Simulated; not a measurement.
# How far is this TiSi₈Mo₃ from the hull?

These are results of an electronic-structure code, DFT PBE, scalar-relativistic, plane waves, PAW, not measurements. Settings: cutoff 420 eV, Γ-centred meshes spaced at most about 0.3 Å⁻¹, and about 0.25 Å⁻¹ or finer for metals (2π included), Gaussian smearing. No spin polarisation.

Formation energies are uncorrected and refer to the elements' standard structures at the same level.

All energies are static (0 K, no zero-point motion).

The competitors are the elements and 14 reference phases of this chemical system (from databases or known types, among them Si2Mo, Si2Mo3, Si3Mo5, SiMo, SiMo3, Ti3Si, Ti5Si, Ti5Si3), relaxed at the same level; other known phases may be missing.

The candidate was reached from: Ti/Mo ordered on a cell of TiSi2.

```xyz
12
Lattice="2.3232 -4.1326 0.0000 2.3232 4.1326 0.0000 0.0000 0.0000 8.5967" Properties=species:S:1:pos:R:3 pbc="T T T"
Ti    2.3232    0.0000    0.0000
Si    2.3232    2.8782    0.0000
Si    2.3232   -1.3285    4.2983
Si    2.3232   -2.8782    0.0000
Si    2.3232    1.3285    4.2983
Si    1.1516   -0.7515    2.1389
Si    3.4947   -0.7515    6.4578
Si    3.4947    0.7515    2.1389
Si    1.1516    0.7515    6.4578
Mo    0.0000    0.0000    4.2983
Mo    1.1616    2.0663    2.1389
Mo    1.1616   -2.0663    6.4578
```

The lowest competing mixture at this composition:

| phase | space group | source | share of atoms | ΔE_f (eV/atom) |
| --- | --- | --- | --- | --- |
| Si2Mo | I4/mmm (No. 139) | COD | 0.7500 | -0.494 |
| TiSi2 | Cmcm (No. 63) | Materials Project | 0.2500 | -0.566 |

Question: What are the hull's energy here, the candidate's formation energy and its margin?

Answer: The hull lies at -0.512 eV/atom, the weighted sum of the last column. The candidate has -0.453 eV/atom, which is 59 meV/atom above it. The candidate matches no cell in the subsets of the Crystallography Open Database and the Materials Project at hand. It is metastable at best. Whether it is a true minimum wasn't tested by phonons. It holds Si–Si bonds in all directions (shortest 2.48 Å).
